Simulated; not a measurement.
**Data sheet: SiS₂ (DFT)**

SiS2:
```xyz
6
Lattice="-2.7709 4.8239 2.7614 2.7709 -4.8239 2.7614 2.7709 4.8239 -2.7614" Properties=species:S:1:pos:R:3 pbc="T T T"
S      1.6080     3.6910     2.7614
S      1.1630    -1.1329     2.7614
S      1.6080     5.9568     0.0000
S      1.1630     1.1329     0.0000
Si     0.0000     0.0000     4.1422
Si     0.0000     0.0000     1.3807
```

Space group Ibam (No. 72); conventional cell a = 5.5419 Å, b = 9.6478 Å, c = 5.5229 Å, α = 90.00°, β = 90.00°, γ = 90.00°.

Method: r²SCAN+D4 (plane waves, PAW). Geometry: relaxed at this level of theory. Other levels are named where they apply.

Cell and energy:

```json
{
  "volume_per_atom": "24.61 Å³",
  "density": "2.07 g/cm³",
  "Formation energy from the elements (no fitted shifts)": "-0.75 eV/atom"
}
```

Electronic structure:

```json
{
 "band_gap": "3.16 eV (indirect)",
 "valence_band_maximum": "on the Σ0–Γ line, 18 % of the way from Σ0 (k = 0.271, -0.271, -0.276 in fractions of the reciprocal vectors)",
 "conduction_band_minimum": "on the G0–X line, 44 % of the way from G0 (k = 0.406, 0.406, -0.406 in fractions of the reciprocal vectors) (2 equivalent valleys)",
 "smallest_direct_gap_on_the_standard_path": "3.51 eV",
 "electron_effective_mass": "0.71, 0.98, 0.98 mₑ (principal values)",
 "hole_effective_mass": "1.1, 1.3, 4.0 mₑ (principal values)",
 "HSE06 gap on the r²SCAN+D4 cell": "3.87 eV"
}
```

Mechanics:

```json
{
 "Bulk modulus (Birch–Murnaghan fit)": "11.1 GPa",
 "Pressure derivative B′": "9.1",
 "Elastic constants (relaxed ions, GPa)": "C11 = 13.5, C22 = 13.2, C33 = 137, C12 = 10.3, C13 = -1.2, C23 = 4.2, C44 = 5.2, C55 = 0.9, C66 = 9.8",
 "mechanical_stability": "marginal (the smallest eigenvalue of C is near zero)"
}
```

Dielectric response:

```json
{
 "Electronic dielectric constant ε∞ (DFPT)": "3.34 (xx), 3.49 (yy), 4.78 (zz)",
 "Static dielectric constant ε0 (ions relaxed, cell fixed)": "3.60 (xx), 3.76 (yy), 7.58 (zz)",
 "Born charges (a third of the trace)": "S -1.20, Si +2.40 e"
}
```

Phonons:

```json
{
 "Highest zone-centre frequency (without LO–TO term)": "18.75 THz",
 "zone_centre_stability": "no imaginary mode at Γ"
}
```

Charges:

```json
{
  "bader_charges": "S -1.36, Si +2.72 e"
}
```

Symmetry was held in the r²SCAN+D4 relaxation. The references are the lowest solids computed at this level, not always the standard phases.

Potentials: the later of the program's two PAW sets.
